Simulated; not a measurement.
MgO (rock salt)

```yaml
crystal:
  lattice:
    - [0.00000, 2.12694, 2.12694]
    - [2.12694, 0.00000, 2.12694]
    - [2.12694, 2.12694, 0.00000]
  atoms:
    - { symbol: Mg, position: [0.50000, 0.50000, 0.50000] }
    - { symbol: O, position: [0.00000, 0.00000, 0.00000] }
```

The volume is varied about the relaxed value V₀ at fixed cell shape. Symmetry pins the atoms to their sites.

Calculation: PBE (plane waves to 420 eV, PAW, scalar-relativistic). k mesh 13×13×13 (Γ-centred), Fermi-Dirac smearing 0.05 eV. The energy includes the smearing's −TS. Stress and pressure are positive under compression. MgO was relaxed with its symmetry unable to fall. The relaxation of MgO began in Pnma and ended in this group. The zero of ΔE is the relaxed starting cell.

```csv
V (Å³/atom),ΔE (meV/atom)
8.660,53.5
8.852,33.0
9.045,17.9
9.237,7.7
9.430,1.9
9.622,0.0
9.814,1.8
10.007,6.7
10.199,14.6
10.392,withheld
10.584,38.1
```

Problem. Fit a third-order Birch-Murnaghan form (E₀, V₀, B₀, B₀′ free) to the given rows and predict ΔE at V = 10.392.

Solution. Least squares on the 10 given rows: ΔE = E₀ + (9V₀B₀/16)·y²·[2 + (B₀′ − 4)y], y = (V₀/V)^(2/3) − 1, with V₀ = 9.622 Å³/atom, B₀ = 149.1 GPa (160.2 GPa = 1 eV/Å³; the term in eV is multiplied by 1000), B₀′ = 4.08, E₀ = 0.03 meV/atom; root-mean-square residual 0.03 meV/atom. At 10.392 the fit gives 25.2 meV/atom; the calculation gives 25.2 meV/atom, the same to the digits shown. For the pressure the fit gives -9.8 GPa against the computed -9.8 GPa.

(A scan under strain: stresses follow from slopes of the energy per volume, elastic moduli from its curvatures.)
